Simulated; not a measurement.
CuCl (zinc blende), relaxed and computed with several functionals (plane waves, PAW).

| functional | a (Å) | gap (eV) | B₀ by P(V) fit (GPa) |
|---|---|---|---|
| HSE06 | 5.449 | 2.33 | 46.2 |
| LDA | 5.207 | 0.64 | 74.4 |
| PBE | 5.423 | 0.52 | 48.9 |

All cells were relaxed under the symmetry of their starts (and spin orders); stability against distortions was not tested throughout. Rows with no word on spin ran without spin polarisation.

Potentials: the earlier of the program's two PAW sets. The files were generated under PBE; for other functionals the program regenerates the frozen cores, and for LDA and PBEsol the local potential too.

The program is a plane-wave DFT code.
